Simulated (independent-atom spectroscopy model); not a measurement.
# X-ray reflectivity of Ti / GaN / Al₂O₃ / SiO₂

Model calculation of the specular X-ray reflectivity by Parratt recursion with Névot-Croce roughness and Henke factors; no beam divergence or background; θ is the grazing angle of incidence, not 2θ. Photon energy 10000 eV; layers from the top.

```tsv
layer	density (g/cm³)	thickness (nm)	roughness of its top (nm)
Ti	4.27	4.04	0.9
GaN	5.85	48	0.28
Al₂O₃	3.39	5.25	0.58
SiO₂	2.2	substrate	0.15
```

(θ (°), log₁₀ R): (0.060, -0.01), (0.070, -0.01), (0.080, -0.02), (0.090, -0.02), (0.100, -0.02), (0.110, -0.02), (0.120, -0.02), (0.130, -0.03), (0.140, -0.03), (0.150, -0.03), (0.160, -0.03), (0.170, -0.04), (0.180, -0.04), (0.190, -0.05), (0.200, -0.05), (0.210, -0.06), (0.220, -0.06), (0.230, -0.07), (0.240, -0.08), (0.250, -0.11), (0.260, -0.24), (0.270, -0.72), (0.280, -0.69), (0.290, -1.55), (0.300, -1.12), (0.310, -1.13), (0.320, -1.62), (0.330, -1.97), (0.340, -1.65), (0.350, -1.65), (0.360, -1.92), (0.370, -2.30), (0.380, -2.34), (0.390, -2.22), (0.400, -2.21), (0.410, -2.31), (0.420, -2.54), (0.430, -2.87), (0.440, -2.89), (0.450, -2.62), (0.460, -2.50), (0.470, -2.61), (0.480, -3.02), (0.490, -3.74), (0.500, -3.05), (0.510, -2.67), (0.520, -2.62), (0.530, -2.85), (0.540, -3.59), (0.550, -3.84), (0.560, -2.96), (0.570, -2.69), (0.580, -2.72), (0.590, -3.04), (0.600, -4.08), (0.610, -3.68), (0.620, -2.97), (0.630, -2.77), (0.640, -2.82), (0.650, -3.17)

The reflectivity stays below one half from 0.27° on. Away from its ends the grid shows 8 minima deeper than 0.02 in log₁₀ R, and log₁₀ R is -3.2 at 0.65°.
